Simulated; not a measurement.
**WF₄: from a guess to a relaxed structure**

These are results of an electronic-structure code, DFT PBE, scalar-relativistic, plane waves, PAW, not measurements. Cutoff 420 eV, Gaussian smearing, Γ-centred meshes. In-plane cell and atoms relax first on a coarse mesh and then on a converged one. The steps can't lower the symmetry of their start.

A trial structure of WF₄ was built thus: random sheet by layer group and Wyckoff sites. The dimensions are guesses.

This is a two-dimensional sheet: the third axis spans vacuum and isn't periodic.

```cif
data_structure
_symmetry_space_group_name_H-M 'P 1'
_symmetry_Int_Tables_number 1
_cell_length_a 4.1594
_cell_length_b 4.1594
_cell_length_c 16.0000
_cell_angle_alpha 90.000
_cell_angle_beta 90.000
_cell_angle_gamma 90.000
_cell_volume 276.82
loop_
_atom_site_label
_atom_site_type_symbol
_atom_site_fract_x
_atom_site_fract_y
_atom_site_fract_z
_atom_site_occupancy
W1 W 0.50000 0.50000 0.50000 1
F1 F 0.00000 0.50000 0.54358 1
F2 F 0.50000 0.00000 0.45642 1
F3 F 0.00000 0.50000 0.45642 1
F4 F 0.50000 0.00000 0.54358 1
```

Formation energies are uncorrected and refer to the elements' standard structures at the same level (F₂ as a molecule).

Q: Which structure results?

A: The symmetry stays p4/mmm (No. 61). The area per atom shrinks by 29.6 %, from 3.5 to 2.4 Å². The shortest distance goes from 1.39 Å (F–F) to 2.09 Å (W–F). The energy falls by about 3.6 eV/atom (the start's value is from the coarse mesh). The program sets the height of the box itself, so the height of the cell differs between start and end. In-plane cell: a = 3.491 Å, b = 3.491 Å, γ = 90.0°, thickness 2.31 Å between the outermost nuclei. W at height 1.16 Å has 8 F at 2.09 Å; F at height 2.31 Å has 2 W at 2.09 Å and 1 F at 2.31 Å.

```cif
data_structure
_symmetry_space_group_name_H-M 'P 1'
_symmetry_Int_Tables_number 1
_cell_length_a 3.4909
_cell_length_b 3.4909
_cell_length_c 28.4256
_cell_angle_alpha 90.000
_cell_angle_beta 90.000
_cell_angle_gamma 90.000
_cell_volume 346.40
loop_
_atom_site_label
_atom_site_type_symbol
_atom_site_fract_x
_atom_site_fract_y
_atom_site_fract_z
_atom_site_occupancy
W1 W 0.50000 0.50000 0.28144 1
F1 F 0.00000 0.50000 0.32212 1
F2 F 0.50000 0.00000 0.24076 1
F3 F 0.00000 0.50000 0.24076 1
F4 F 0.50000 0.00000 0.32212 1
```

Q: How does it come out in energy, and is it a metal?

A: The formation energy is −2.188 eV/atom and the gap on the 8×8×1 mesh of the 5-atom cell is 0.87 eV. The net moment per atom is 0.40 μB and the moment by site is W 1.1 μB.

It lies below the elements, which doesn't yet make it stable against other compounds or structures.

The last run used collinear spin and Gaussian smearing of 0.02 eV. Spin–orbit coupling, which can matter for W, is left out. Kohn–Sham gaps at this level usually fall short of measured ones. Another magnetic order may lie lower. A structure relaxed within its symmetry needn't be a true minimum. Site moments count only spheres around the atoms; the net moment includes the space between them.

Wall-clock times with 5 atoms in the input, where recorded: PBE single point, 15 s; PBE cell relaxation (3 runs), 30 s to 2.1 min each. They ran on one thread of Arm Neoverse V1. Launch command: `dft run input.yaml --threads 1 --pin off --max-ram 2048MiB --backend cpu --events-out ev --progress --plain --runs-dir out`. This isn't a like-for-like benchmark. The hosts were shared, so the times are rough. The program was a development build.
